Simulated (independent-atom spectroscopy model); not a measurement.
X-ray reflectivity of Ni / HfO₂ / Si

Calculated: specular X-ray reflectivity by Parratt recursion with Névot-Croce roughness and Henke factors; no beam divergence or background; θ is the grazing angle of incidence, not 2θ. Photon energy 8047.8 eV; layers from the top.

```tsv
layer	density (g/cm³)	thickness (nm)	roughness of its top (nm)
Ni	8.3	3.77	0.82
HfO₂	8.65	29.1	0.79
Si	2.33	substrate	0.73
```

```tsv
θ (°)	log₁₀ R
0.08	-0.01
0.11	-0.01
0.14	-0.01
0.17	-0.01
0.2	-0.02
0.23	-0.02
0.26	-0.03
0.29	-0.03
0.32	-0.05
0.35	-0.09
0.38	-0.26
0.41	-0.67
0.44	-0.84
0.47	-1.40
0.5	-1.10
0.53	-1.47
0.56	-2.01
0.59	-1.57
0.62	-1.71
0.65	-2.45
0.68	-2.25
0.71	-1.99
0.74	-2.28
0.77	-3.14
0.8	-2.62
0.83	-2.42
0.86	-2.74
0.89	-3.72
0.92	-3.05
0.95	-2.82
0.98	-3.11
1.01	-4.17
1.04	-3.51
1.07	-3.19
1.1	-3.40
1.13	-4.37
1.16	-4.01
1.19	-3.55
1.22	-3.67
1.25	-4.41
1.28	-4.61
1.31	-3.93
1.34	-3.92
1.37	-4.44
1.4	-5.40
1.43	-4.37
1.46	-4.21
1.49	-4.53
1.52	-5.75
1.55	-4.92
1.58	-4.55
1.61	-4.70
1.64	-5.47
1.67	-5.71
1.7	-4.99
1.73	-4.96
1.76	-5.43
1.79	-7.12
1.82	-5.55
1.85	-5.31
```

The reflectivity stays below one half from 0.41° on. Away from its ends the grid shows 12 minima deeper than 0.02 in log₁₀ R, and log₁₀ R is -5.3 at 1.85°.
